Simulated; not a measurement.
Q: SrGa$_{2}$H$_{2}$ in space group P-3m1 (No. 164; Sr on 1a, Ga on 2d, H on 2d) is relaxed with r²SCAN (plane waves, PAW). What lattice parameters of the conventional cell result?

A: a = 4.377 Å, c = 4.722 Å.

Q: Give the free coordinates with the occupied sites.

A: In one choice of origin and axes:

| atom | site | symmetry | x | y | z |
|---|---|---|---|---|---|
| Sr | 1a | -3m. | 0.0000 | 0.0000 | 0.0000 |
| Ga | 2d | 3m. | 0.3333 | 0.6667 | 0.4636 |
| H | 2d | 3m. | 0.3333 | 0.6667 | 0.1090 |

Q: Is it a metal or does it have a gap at this level?

A: No gap at this level.

The workflow started from a Materials Project entry (that database holds measured and hypothetical structures alike); the Crystallography Open Database files this formula in space group No. 164, but the cells were not matched. Its standing as an ambient phase is unchecked. Symmetry was held in the r²SCAN relaxation; whether a distortion lowers the energy is not shown. Scalar-relativistic: spin–orbit coupling is off unless named, which matters more the heavier the elements.

Potentials: the later of the program's two PAW sets.
